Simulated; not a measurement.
ZnSnP2 (chalcopyrite)

```xyz
8
Lattice="-2.8109 2.8109 5.6409 2.8109 -2.8109 5.6409 2.8109 2.8109 -5.6409" Properties=species:S:1:pos:R:3 pbc="T T T"
Zn     0.0000     2.8109     2.8204
Zn     0.0000     0.0000     0.0000
Sn     2.8109     0.0000     2.8204
Sn     0.0000     0.0000     5.6409
P      1.4055     1.2677    -1.4102
P      1.4055     1.5432     4.2306
P      1.5432    -1.4055     7.0511
P      1.2677     4.2164     1.4102
```

This relaxed cell (volume V₀) is scaled evenly in all directions, its shape held. The atoms relax within the cell's symmetry.

Computed with PBEsol (plane waves to 420 eV, PAW, scalar-relativistic). k mesh 8×8×8 (Γ-centred), Fermi-Dirac smearing 0.05 eV. E stands for the smeared free energy. Compression counts positive. Relaxed ZnSnP2 has the space group of a phase filed in the COD or a table of measured cells, and wasn't matched to it further. The PAW data are the program's earlier set. ZnSnP2 was relaxed with its symmetry unable to fall. ΔE is measured from the relaxed starting cell.

### Question
Give the computed ΔE (kJ/mol of atoms) and P (GPa) at V/V₀ = 0.940, 0.970, 0.980, 1.030, 1.040, 1.060.

### Answer
```csv
V/V₀,ΔE (kJ/mol of atoms),P (GPa)
0.940,1.98,5.20
0.970,0.47,2.38
0.980,0.20,1.55
1.030,0.42,-2.02
1.040,0.73,-2.62
1.060,1.58,-3.72
```

(A scan under strain: stresses follow from slopes of the energy per volume, elastic moduli from its curvatures.)
